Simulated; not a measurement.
Data:

ReC:
```
ReC
1.0
    2.85564     0.00000     0.00000
   -1.42782     2.47306     0.00000
    0.00000     0.00000     2.79472
Re C
1 1
Cartesian
  0.00000   0.00000   0.00000
  1.42782   0.82435   1.39736
```

This is the PBEsol-relaxed structure.

Q: All from plane-wave PAW PBEsol, unless another level is named. Estimate the electronic character.

A: metallic (no gap).

Q: And the density of states at the Fermi level?

A: 0.39 states/eV per atom (mean over ±0.08 eV).

Q: Next, the formation energy from the elements (no fitted shifts)?

A: 128 meV/atom.

Q: Give the gap with spin–orbit coupling.

A: none (metallic).

Space group P-6m2. The cell is a constructed one: a structure type filled with these elements; the Crystallography Open Database copy checked does not list it. Its standing as an ambient phase is unchecked. Symmetry was held in the PBEsol relaxation; of distortions, only those at the zone centre were tested. No spin polarisation was allowed. The references are the lowest solids computed at this level, not always the standard phases. Scalar-relativistic: spin–orbit coupling is off unless named, which matters more the heavier the elements.

Potentials: the earlier of the program's two PAW sets. The files were generated under PBE; for other functionals the program regenerates the frozen cores, and for LDA and PBEsol the local potential too.
